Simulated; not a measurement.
## ThTl (NaTl-type structure)

Level of theory: DFT, PBEsol, scalar-relativistic, no spin polarisation; plane waves to 420 eV with PAW datasets, Γ-centred 8×8×8 mesh, 0.05 eV Gaussian smearing. The datasets are the program's generated set soft_2.

```
Th Tl
1.0
     0.00000    3.85621    3.85621
     3.85621    0.00000    3.85621
     3.85621    3.85621    0.00000
Th Tl
2 2
Cartesian
  5.7843 5.7843 5.7843
  3.8562 3.8562 3.8562
  0.0000 0.0000 0.0000
  1.9281 1.9281 1.9281
```

This is a trial structure; measured cells of the compound in the Crystallography Open Database are in space group Pbcm.

The cell above was scaled in volume, its shape and atoms being fixed by the lattice's symmetry. Energies are counted from the cell above.

```csv
V (Å³/atom),ΔE (meV/atom),P from the stress (GPa)
27.525,9.85,2.81
28.098,2.38,1.33
28.672,0.00,0.00
29.245,2.20,-1.19
29.818,8.51,-2.23
```

Question: Do the energies and the pressures agree? Compare −ΔE/ΔV between neighbouring points (1 meV/Å³ = 0.1602 GPa) with the mean of their pressures.

Answer: 
```tsv
interval (Å³/atom)	−ΔE/ΔV (GPa)	mean P (GPa)
27.52 to 28.10	2.1	2.1
28.10 to 28.67	0.7	0.7
28.67 to 29.24	-0.6	-0.6
29.24 to 29.82	-1.8	-1.7
```
They differ by 0.05 GPa at most.

Question: What do the two routes give for V0, B0 and B0′?

Answer: A third-order Birch–Murnaghan fit of the energies: V0 = 28.67 Å³/atom, B0 = 64 GPa, B0′ = 4.4. A polynomial of P in ln V, with B = −dP/d ln V at P = 0: V0 = 28.67 Å³/atom, B0 = 63 GPa, B0′ = 4.8. B0′ isn't converged to its last digit.

B0·V0 = 63.8 GPa × 28.67 Å³ = 11.43 eV/atom sets the scale: near the minimum ΔE ≈ ½ B0 V0 x², with x = V/V0 − 1, and a pressure of 0.6 GPa squeezes the volume by about 1 %. At the ends of the curve: x = −4.0 % predicts 9.2 meV/atom and the run gives 9.8; x = +4.0 % predicts 9.1 meV/atom and the run gives 8.5. The lopsidedness is anharmonic: atoms resist being pushed together more than being pulled apart.

Spin–orbit coupling, which matters for such heavy elements, is left out. The run is a metal.

Cost: 5 of the runs behind this (PBEsol single point; inputs of 4 atoms) took 3.7 to 15 s of wall time each (median 3.8 s), on 4 threads (processor not recorded). Launch command: `dft run input.yaml --threads 4 --pin off --max-ram 4096MiB --backend cpu --events-out ev --progress --plain --runs-dir out`. The program was a development build.
